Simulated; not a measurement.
# fluorite-structured RaSi2

Level of theory: DFT, PBEsol, scalar-relativistic, no spin polarisation; plane waves to 600 eV with PAW datasets, Γ-centred 8×8×8 mesh, 0.05 eV Gaussian smearing; PAW files: the program's generated set soft_2.

```
Ra Si
1.0
     0.00000    3.67599    3.67599
     3.67599    0.00000    3.67599
     3.67599    3.67599    0.00000
Ra Si
1 2
Direct
  0.00000 0.00000 0.00000
  0.25000 0.25000 0.25000
  0.75000 0.75000 0.75000
```

The structure was built from a prototype; whether the compound forms in it isn't claimed.

The cell is relaxed to zero pressure at this level.

The cell has space group Fm-3m (read at 0.01 Å). In it the stress is -0.01, -0.01, -0.01, 0.00, 0.00, 0.00 GPa and the largest force component 0.000 eV/Å. Each change below starts from this cell, without further relaxation. Stress is in GPa, positive in compression, in the order xx, yy, zz, yz, xz, xy; energies are counted from the cell above and are free energies with the smearing's entropy, which match forces and stress in a metal.

Task: What happens when atom 1 (Ra) is moved by 0.02 Å along z?

Result: The energy changes by 1.2 meV per cell, and the force on it along the shift is -0.125 eV/Å (−F/u = 6.23 eV/Å²). Stress: 0.00, 0.00, -0.01, 0.00, 0.00, 0.00.
```tsv
atom	Fx (eV/Å)	Fy	Fz
Ra1	0.000	0.000	-0.125
Si2	0.000	0.000	0.062
Si3	0.000	0.000	0.062
```
In a harmonic crystal the energy would rise by −½F·u = ½ × 6.23 × 0.02² eV = 1.2 meV, which matches.

Task: What stress follows from an engineering strain of 3 % in zz, atoms carried along?

Result: -1.08, -1.08, -0.29, 0.00, 0.00, 0.00 GPa; the energy changes by 2.8 meV per cell.
The stress across the strain changes more than along it (C12 over C11 with clamped atoms), which a stable cubic crystal can't show: the cell is unstable or the mesh too coarse.
The change of the stress over the strain gives a clamped-atom stiffness of about 9.6 GPa for this component, a secant value that lies under the elastic constant in tension and over it in compression, by several per cent for each per cent of strain.
In a harmonic crystal the energy would rise by V(½Cε² − σ₀ε), with σ₀ the stress of the unstrained cell, = 2.8 meV, which matches.

For elements this heavy, spin–orbit coupling would shift levels and gaps; it isn't included here.

Run times: 3 timed runs behind this (PBEsol single point; inputs of 3 atoms) took 3 to 7.2 s of wall time each, on 4 threads of Arm Neoverse V1. Launch command: `dft run input.yaml --threads 4 --pin off --max-ram 4096MiB --backend cpu --events-out ev --progress --plain --runs-dir out`. The hosts were shared, so the times are rough. The program was a development build.
